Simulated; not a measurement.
Values for one crystal, relaxed and computed with DFT-r²SCAN with PAW potentials; other levels are named.

```yaml
volume_per_atom: 10.52 Å³
electronic_character: metallic (no gap)
Density of states at the Fermi level: 0.13 states/eV per atom (mean over ±0.08 eV)
Formation energy from the elements (no fitted shifts): -0.48 eV/atom
```

**Question.** Pick the material that matches.
(A) TiSi2, Fddd (Si on 16f, Ti on 8a)
(B) EuAlSi, P-6m2 (Eu on 1e, Al on 1b, Si on 1d)
(C) La2MgSi2, P4/mbm (La on 4h, Mg on 2a, Si on 4g)
(D) CoSi, P2_13 (Co on 4a, Si on 4a)

**Answer.** D, CoSi, P2_13 (Co on 4a, Si on 4a)

The cell was relaxed with r²SCAN under the symmetry of its start. No spin polarisation was allowed. The references are the lowest solids computed at this level, not always the standard phases.

Potentials: the later of the program's two PAW sets.
